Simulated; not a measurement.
HfGe$_{2}$ (Cmcm), relaxed with PBEsol (plane waves, PAW): a = 3.7814 Å, b = 14.7401 Å, c = 3.7466 Å, α = 90.00°, β = 90.00°, γ = 90.00°.

```
Item            Value
--------------  -----
ΔH_f (eV/atom)  -0.56
```

**Question.** The same phase is relaxed and computed with LDA in the same code. What are the cell and these values now?

**Answer.** a = 3.7418 Å, b = 14.6449 Å, c = 3.7102 Å, α = 90.00°, β = 90.00°, γ = 90.00°.

- ΔH_f (eV/atom) = -0.58

Standing as an ambient phase not checked: HfGe2, Cmcm (Hf on 4c, Ge on 4c, Ge on 4c). All cells were relaxed under the symmetry of their starts (and spin orders); stability against distortions was not tested throughout. Rows with no word on spin ran without spin polarisation. Spin–orbit coupling is left out wherever it is not named.

Potentials: the later of the program's two PAW sets.

The program is a plane-wave DFT code.

Formation energies count from the lowest solids of the elements computed at the same level, not from gases.
